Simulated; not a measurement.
This TiWC2 structure is the end of a relaxation. The cell was found from a structure generator's guess, not taken from experiment.

These are results of DFT PBE, scalar-relativistic, plane waves, PAW, not measurements. Cutoff 420 eV, Γ-centred mesh, Gaussian smearing, no spin polarisation.

```cif
data_structure
_symmetry_space_group_name_H-M 'P 1'
_symmetry_Int_Tables_number 1
_cell_length_a 2.9653
_cell_length_b 2.9653
_cell_length_c 5.5791
_cell_angle_alpha 90.000
_cell_angle_beta 90.000
_cell_angle_gamma 120.000
_cell_volume 42.49
loop_
_atom_site_label
_atom_site_type_symbol
_atom_site_fract_x
_atom_site_fract_y
_atom_site_fract_z
_atom_site_occupancy
Ti1 Ti 0.00000 0.00000 0.00000 1
W1 W 0.00000 0.00000 0.50000 1
C1 C 0.66667 0.33333 0.25564 1
C2 C 0.66667 0.33333 0.74436 1
```

Energies over the elements count from the elements' standard structures at the same level, with no fitted energy shifts.

(1) Find its symmetry and describe it.

(2) How far does it lie from the elements in energy?

(3) Is it a metal?

## Answers

(1) P-6m2 (No. 187), with Ti and W ordered on tungsten carbide sites. Conventional cell: a = 2.965 Å, c = 5.579 Å. 

(2) −0.14 eV/atom.

(3) Yes, bands cross the Fermi level on the 18×18×8 mesh.

The last run used an 18×18×8 mesh (in the run's order of axes) for its 4-atom cell and Gaussian smearing of 0.10 eV. These runs have no spin–orbit coupling, which can matter for W. The cell is a metal run without spin; a magnetic state may lie lower. The reference form of C is held partly by dispersion forces, which this level lacks. A structure relaxed within its symmetry needn't be a true minimum. Another cell of TiWC2 relaxed alike, in P4/mmm, lies 267 meV/atom lower, so this cell isn't the stable form at this level.

Wall-clock times with 4 atoms in the input, where recorded: PBE single point (2 runs), 1.5 to 4.1 s each; PBE cell relaxation (3 runs), 14 to 58 s each. They ran on one thread of Intel Xeon 6975P-C (Granite Rapids). Launch command: `dft run input.yaml --threads 1 --pin off --max-ram 2560MiB --backend cpu --events-out ev --progress --plain --runs-dir out`. Each time covers all that its run computed. The hosts were shared, and the program was a development build.
